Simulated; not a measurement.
Li2S:
```yaml
crystal:
  lattice:
    - [0.00000, 2.83631, 2.83631]
    - [2.83631, 0.00000, 2.83631]
    - [2.83631, 2.83631, 0.00000]
  atoms:
    - { symbol: Li, position: [0.25000, 0.25000, 0.25000] }
    - { symbol: Li, position: [0.75000, 0.75000, 0.75000] }
    - { symbol: S, position: [0.00000, 0.00000, 0.00000] }
```

Relaxed with HSE06. Special points in fractions of this cell's reciprocal vectors: Γ (0.000, 0.000, 0.000); X (0.500, 0.000, 0.500); U (0.625, 0.250, 0.625); K (0.375, 0.375, 0.750); L (0.500, 0.500, 0.500); W (0.500, 0.250, 0.750).

List the band energies nearest the valence-band maximum at these points for HSE06 in a plane-wave PAW code.

In eV from the valence-band maximum; about four levels below and three above (degenerate sets whole), none deeper than 8.9 eV; points with the same levels are listed once.

```csv
k,below,above
Γ,0.00 0.00 0.00,5.39 7.40 7.40 7.40
X,-2.43 -1.56 -1.56,4.33 8.26 12.64 12.64
U,-2.27 -2.20 -1.26,5.60 9.30 10.90
L,-3.19 -0.56 -0.56,7.32 7.73 7.73
W,-2.03 -2.03 -1.91,6.52 8.57 10.21 10.21
```

Space group Fm-3m (anti-fluorite). The HSE06 relaxation kept the symmetry of its start. The hybrid was solved on a coarse mesh, the path and, where they were found, the r²SCAN edge points; its band edges are the extreme levels among these.

Potentials: the later of the program's two PAW sets.
